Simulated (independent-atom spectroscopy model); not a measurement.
Model calculation of the refractive index n = 1 − δ + i β from Henke atomic scattering factors, independent atoms; the tables cover 30 eV to 30 keV.

The intended calculation: Sn₃Pt₂, density 11.756 g/cm³, photon energy 6930.3 eV.

Task: This was typed. What does the program do?

```yaml
formula: Sn3Pt2
density: 1.1756   # g/cm3
photon_energy: 6930.3   # eV
```

Result: It runs and returns δ = 4.057e-06, β = 5.378e-07. The density was typed ten times too small, and δ and β scale with it. The sound input gives δ = 4.057e-05 and β = 5.378e-06.
